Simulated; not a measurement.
The relaxed structure here is a generated cell of In2Ag: the first start was made by a random draw of sites in a space group, and the end was not matched to a known phase here, so it may be hypothetical.

One stationary structure of In$_{2}$Ag. Computed with PBE (plane waves to 420 eV, PAW, scalar-relativistic).

```xyz
6
Lattice="6.1260 0.0000 0.0000 0.0000 6.1260 0.0000 0.0000 0.0000 6.1260" Properties=species:S:1:pos:R:3 pbc="T T T"
Ag     0.0000     0.0000     0.0000
Ag     3.0630     3.0630     3.0630
In     1.5315     1.5315     1.5315
In     4.5945     4.5945     1.5315
In     4.5945     1.5315     4.5945
In     1.5315     4.5945     4.5945
```

Problem. Determine the symmetry and give the standard cell with its independent sites.

Solution. Space group Pn-3m, origin choice 1 (No. 224); a = b = c = 6.126 Å, α = β = γ = 90.00°

| atom | site | symmetry | x | y | z |
|---|---|---|---|---|---|
| Ag | 2a | -43m | 0.0000 | 0.0000 | 0.0000 |
| In | 4b | .-3m | 0.2500 | 0.2500 | 0.2500 |

This is the AFLOW prototype A2B_cP6_224_b_a (C3, as in Cu2O).

Problem. Give the shortest distances between elements (the closest pairs, up to four, under 3.6 Å).

Solution. Ag–In 2.65 Å.

- Volume per atom = 38.32 Å³
- Band gap = no gap (metallic)
- Density of states at the Fermi level = about 0.85 states/eV/atom (0.05 eV Fermi–Dirac broadening, 8×8×8 k-mesh)

No spin polarisation in the result. A magnetic state may lie lower.

The run could not lose the symmetry of its start, so the end can be a saddle point.

All atoms sit on sites fixed by symmetry, so only the cell could relax.
